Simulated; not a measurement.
## Screening candidate structures of Ga3BAs4

All numbers below come from DFT PBE, scalar-relativistic, plane waves, PAW. Each cell gets a short relaxation within its symmetry: 420 eV, a coarse mesh through Γ, smearing of 0.2 eV, at most 16 steps to 0.08 eV/Å and 0.8 GPa. No spin polarisation. Energies are free energies per atom, good to about 0.1 eV/atom between metallic cells, end volumes are rough, and groups of ends are read at 0.1 Å.

The candidates are structure types from databases with the species swapped, cells proposed by chemical analogy and random cells on Wyckoff sites, with guessed sizes.

| # | made from | sites | V start (Å³/atom) |
| --- | --- | --- | --- |
| 1 | random sites (F-43m) | Ga 4c, 4b, 4a; B 4d; As 16e | 23.9 |
| 2 | proposed by analogy (P-4m2) | Ga 2g, 2g, 2g; B 2g; As 1a, 2f, 2e, 2f, 1d | 18.9 |
| 3 | random sites (P-62m) | Ga 3f; B 1b; As 4h | 22.5 |
| 4 | random sites (P6/mmm) | Ga 2c, 1b; B 1a; As 4h | 22.1 |
| 5 | proposed by analogy (I-42m) | Ga 4d, 2b; B 2a; As 8i | 18.9 |
| 6 | In3GaTe4 cell (I-42m) | Ga 4c, 2b; B 2a; As 8i | 22.2 |
| 7 | Sr4GaSn3 cell (Pmm2) | Ga 1b, 1d, 1c; B 1a; As 1a, 1b, 1d, 1c | 24.6 |
| 8 | SrCa3Ag4 cell (Pmm2) | Ga 1b, 1a, 1c; B 1d; As 1d, 1b, 1a, 1c | 24.7 |
| 9 | random sites (R-3m) | Ga 9d; B 3a; As 6c, 6c | 19.4 |
| 10 | Si3NiP4 cell (I-42m) | Ga 2b, 4d; B 2a; As 8i | 20.1 |
| 11 | random sites (R3m) | Ga 9b; B 3a; As 9b, 3a | 24.4 |
| 12 | random sites (I4/mmm) | Ga 4e, 2b; B 2a; As 4c, 4e | 19.7 |
| 13 | random sites (Im-3m) | Ga 6b; B 2a; As 8c | 19.5 |
| 14 | Zn3CdS4 cell (P-43m) | Ga 3c; B 1a; As 4e | 20.5 |
| 15 | random sites (P-62m) | Ga 3g; B 1b; As 3g, 1a | 22.6 |
| 16 | random sites (P-6m2) | Ga 1c, 2g; B 1a; As 3k, 1f | 19.6 |
| 17 | random sites (Pm-3m) | Ga 3c; B 1a; As 3d, 1b | 19.7 |
| 18 | Al4Ni3Pt cell (P4/mmm) | Ga 2h, 1d; B 1c; As 2g, 2g | 18.5 |
| 19 | random sites (P-6m2) | Ga 2g, 1e; B 1a; As 3j, 1b | 24.2 |
| 20 | proposed by analogy (P-43m) | Ga 3c; B 1a; As 4e | 18.9 |
| 21 | proposed by analogy (Pmn2_1) | Ga 4b, 2a; B 2a; As 2a, 2a, 4b | 18.9 |
| 22 | random sites (I4/mmm) | Ga 4d, 2b; B 2a; As 8g | 22.0 |
| 23 | random sites (Pm-3m) | Ga 3d; B 1a; As 3c, 1b | 24.1 |
| 24 | random sites (Pm-3m) | Ga 3c; B 1b; As 3d, 1a | 24.0 |
| 25 | random sites (Immm) | Ga 4e, 2c; B 2a; As 4i, 4h | 24.3 |
| 26 | proposed by analogy (P-4m2) | Ga 1d, 2f; B 1a; As 2g, 2g | 18.9 |
| 27 | random sites (R-3m) | Ga 9d; B 3b; As 9e, 3a | 22.0 |
| 28 | CrNi3Sb4 cell (P-3m1) | Ga 1a, 2c; B 1b; As 2d, 2d | 17.9 |

Task: Rank the ends, and say which starts fall together.

Result: The lowest end has space group I-42m (No. 121) and 20.8 Å³/atom; candidates 5 and 10 both fall into it. The lowest start before relaxing, candidate 5, is one of them. 4 other ends lie within 0.1 eV/atom of it, so the top isn't resolved yet.

| # | E start (eV/atom) | E end (eV/atom) | end group | V end (Å³/atom) | finished | same end as |
| --- | --- | --- | --- | --- | --- | --- |
| 10 | 0.10 | 0.00 | I-42m | 20.8 | yes | - |
| 5 | 0.07 | 0.00 | I-42m | 20.7 | yes | 10 |
| 21 | 0.26 | 0.01 | Pmn2_1 | 20.8 | yes | - |
| 20 | 0.11 | 0.05 | P-43m | 20.8 | yes | - |
| 14 | 0.36 | 0.05 | P-43m | 21.0 | yes | 20 |
| 2 | 0.18 | 0.08 | P-4m2 | 21.0 | yes | - |
| 26 | 0.16 | 0.09 | P-4m2 | 21.0 | yes | - |
| 11 | 5.67 | 0.24 | R3m | 24.7 | yes | - |
| 6 | 0.60 | 0.38 | I-42m | 18.7 | yes | - |
| 8 | 0.98 | 0.45 | Pmm2 | 20.9 | stopped early | - |
| 7 | 1.11 | 0.51 | Pmm2 | 20.3 | yes | - |
| 28 | 0.75 | 0.51 | P-3m1 | 19.1 | yes | - |
| 27 | 1.04 | 0.54 | R-3m | 17.7 | yes | - |
| 17 | 0.58 | 0.54 | Pm-3m | 18.0 | yes | - |
| 24 | 0.82 | 0.58 | Pm-3m | 18.2 | yes | - |
| 23 | 0.83 | 0.58 | Pm-3m | 18.4 | yes | 24 |
| 18 | 0.87 | 0.65 | P4/mmm | 18.3 | yes | - |
| 4 | 3.41 | 0.70 | P6/mmm | 20.4 | yes | - |
| 25 | 3.10 | 0.75 | Immm | 39.9 | yes | - |
| 15 | 2.45 | 0.76 | P-62m | 24.4 | yes | - |
| 12 | 4.39 | 0.77 | I4/mmm | 21.4 | yes | - |
| 22 | 2.54 | 0.78 | I4/mmm | 21.2 | yes | - |
| 13 | 0.85 | 0.80 | Im-3m | 17.5 | yes | - |
| 3 | 1.14 | 0.82 | P-62m | 19.5 | yes | - |
| 16 | 9.24 | 0.92 | P-6m2 | 27.2 | yes | - |
| 9 | 1.07 | 0.92 | R-3m | 22.2 | yes | - |
| 19 | 8.50 | 0.97 | P-6m2 | 35.0 | stopped early | - |
| 1 | 2.91 | 1.73 | F-43m | 38.9 | yes | - |

Energies count from the lowest end; groups are read at 0.1 Å. Cells stopped early, at the step cap or the time limit, are upper bounds. Ends are matched loosely, so a merged end can be a slightly distorted copy, and ends listed apart can be strained forms of one structure.

The runs shown took about 29 CPU minutes on Intel(R) Xeon(R) 6975P-C (Granite Rapids), a shared host. Some types were kept out of the candidates beforehand, so the set may lack a known form.
